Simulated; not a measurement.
BP (zinc blende, F-43m) at seven volumes, the unnamed program at the PBEsol level (PAW), scaled uniformly. One row is withheld.

```tsv
V (Å³/atom)	P (GPa)
10.506	19.07
10.852	11.77
11.198	5.46
11.545	-0.01
11.891	-4.74
12.237	-8.85
12.584	?
```

Fit the shown pressures and predict the withheld one.

P = (3/2)B₀(x^(7/2) − x^(5/2))[1 + (3/4)(B′ − 4)(x − 1)] with x = (V₀/V)^(2/3). Least squares on the six rows gives V₀ = 11.544 Å³/atom, B₀ = 169 GPa, B′ = 3.77. At V = 12.584, x = 0.9441 and P = -12.39 GPa. The run itself gave -12.40 GPa.

The cell was relaxed with PBEsol under the symmetry of its start.

Potentials: the earlier of the program's two PAW sets. The files were generated under PBE; for other functionals the program regenerates the frozen cores, and for LDA and PBEsol the local potential too.
